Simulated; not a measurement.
# Two-dimensional ScGe₂P₄, first-principles data

ScGe₂P₄:
```
CELL_PARAMETERS angstrom
      3.68618     0.00000     0.00000
     -1.84309     3.19232     0.00000
      0.00000     0.00000    46.00000
ATOMIC_POSITIONS crystal
  P  0.33333 0.66667 0.39382
  Ge 0.66667 0.33333 0.41669
  P  0.66667 0.33333 0.46687
  Sc 0.00000 0.00000 0.50000
  P  0.33333 0.66667 0.53313
  Ge 0.33333 0.66667 0.58331
  P  0.66667 0.33333 0.60618
```
Free-standing layer in the xy plane with vacuum along z and no interaction between images.

Method: DFT-PBE with PAW potentials. Lattice and atoms are relaxed at this level; other levels are named.

**Structure**

```yaml
In-plane lattice: a = 3.686 Å
distance_between_the_outermost_nuclei: 9.77 Å
```

**Electronic structure**

```yaml
electronic_character: metallic
work_function: 5.58 eV
Gap with spin–orbit coupling: none
```

**Phonons**

```yaml
highest_zone_centre_frequency: 407 cm⁻¹
Dynamical stability at Γ: no clearly imaginary mode
```

Space group P-3m1 (MA2Z4 (octahedral core, outer Z over the far inner Z)-type). The layer was typed in or built on a layer type; whether it exists free-standing was not checked. Symmetry was held in the PBE relaxation. The workflow began spin-polarised and lost its moments. The result is non-magnetic. The cell computed holds one Sc atom, so antiferromagnetic order between Sc atoms was not tried. As this level gives no gap, phonon frequencies hold no LO–TO term and depend on the k-mesh and smearing (Fermi–Dirac, 0.1 eV here). Scalar-relativistic: spin–orbit coupling is off unless named, which matters more the heavier the elements.

Potentials: the later of the program's two PAW sets.
